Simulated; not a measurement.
# Kick test of a cell of Sn3P4

The structure comes from a proposed guess, relaxed at this level; another structure or a mixture of phases may lie lower.

All numbers below come from DFT PBE, scalar-relativistic, plane waves, PAW. Settings: cutoff 420 eV, Γ-centred mesh 12×12×12 on the computed 7-atom cell, Gaussian smearing of 0.10 eV; no spin polarisation.

The cell below (7 atoms, space group R-3m (No. 166)) is relaxed within its symmetry.

```
CELL_PARAMETERS angstrom
1.96415 1.13400 11.29064
-1.96415 1.13400 11.29064
0.00000 -2.26801 11.29064
ATOMIC_POSITIONS crystal
Sn 0.42813 0.42813 0.42813
Sn 0.57187 0.57187 0.57187
Sn 0.00000 0.00000 0.00000
P 0.15201 0.15201 0.15201
P 0.84799 0.84799 0.84799
P 0.71819 0.71819 0.71819
P 0.28181 0.28181 0.28181
```

For the test it was strained at random (σ = 1.5 % a component), the atoms were moved at random (σ = 0.05 Å), and all was relaxed again on a coarse 6×6×6 mesh (in the run’s order of axes) with 0.20 eV smearing, with no symmetry imposed.

Question: What happens?

Answer: It doesn't return. The energy falls by 9 meV/atom on that mesh, the volume changes by 1.3 %, and the end has space group C2/m (No. 12) at a loose tolerance. Relaxed again on a 10×10×4 mesh with 0.10 eV smearing, the new structure lies 7 meV/atom below the first (mesh in the axes of the run's cell; the cell below is made exact in the group named). Space group C2/m (No. 12), monoclinic, a = 6.998 Å, b = 3.904 Å, c = 11.330 Å, β = 101.5°. Sn on a site of symmetry m is surrounded by 4 P at 2.68–2.84 Å and 2 P at 3.03 Å; Sn on a site of symmetry 2/m is surrounded by 6 P at 2.83–2.87 Å; P on its first site is surrounded by 2 P at 2.34 Å, 1 Sn at 2.77 Å, 1 P at 2.94 Å and 2 Sn at 3.03 Å; around P on its second site lie 6 Sn at 2.68–2.87 Å.

```cif
data_structure
_symmetry_space_group_name_H-M 'C2/m'
_symmetry_Int_Tables_number 12
_cell_length_a 6.9980
_cell_length_b 3.9038
_cell_length_c 11.3301
_cell_angle_alpha 90.000
_cell_angle_beta 101.549
_cell_angle_gamma 90.000
_cell_volume 303.26
loop_
_atom_site_label
_atom_site_type_symbol
_atom_site_symmetry_multiplicity
_atom_site_Wyckoff_symbol
_atom_site_fract_x
_atom_site_fract_y
_atom_site_fract_z
_atom_site_occupancy
Sn1 Sn 4 i 0.92384 0.50000 0.78695 1
Sn2 Sn 2 c 0.00000 0.00000 0.50000 1
P1 P 4 i 0.68089 0.50000 0.95231 1
P2 P 4 i 0.72641 0.00000 0.65325 1
```

Wall time of the runs with 7 atoms in the input, where recorded: PBE single point, 16 s; PBE cell relaxation (3 runs), 5.8 to 14 min each. They ran on one thread of Intel Xeon at 2.7 GHz. Launch command: `dft run input.yaml --threads 1 --pin off --max-ram 2560MiB --backend cpu --events-out ev --progress --plain --runs-dir out`. The times give a sense of scale, and aren't a controlled comparison. The hosts were shared, so the times are rough. The program was a development build.
